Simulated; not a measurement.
BeTe (zinc blende, space group No. 216), the unnamed program at the PBE level (PAW), all energies at zero smearing, with the estimated change up to a 700 eV cutoff added, with one set of potentials and settings (totals compare only within such a set). Cell of 2 atoms (1 Be, 1 Te): -7073.542 eV.

| element | reference phase | E (eV/atom) |
|---|---|---|
| Be | P6_3/mmc, 2 atoms in the cell | -92.7621 |
| Te | P3_221, 3 atoms in the cell | -6980.0553 |

Formation energy per atom, worked out: (-7073.542 − 1×(-92.7621) − 1×(-6980.0553))/2 = -0.362 eV/atom (-35 kJ per mol of atoms), at 0 K, without zero-point energy or fitted corrections.

Space group F-43m (zinc blende). The PBE relaxation kept the symmetry of its start. The references are the lowest solids computed at this level, not always the standard phases. Scalar-relativistic: spin–orbit coupling is off unless named, which matters more the heavier the elements.

Potentials: the earlier of the program's two PAW sets.
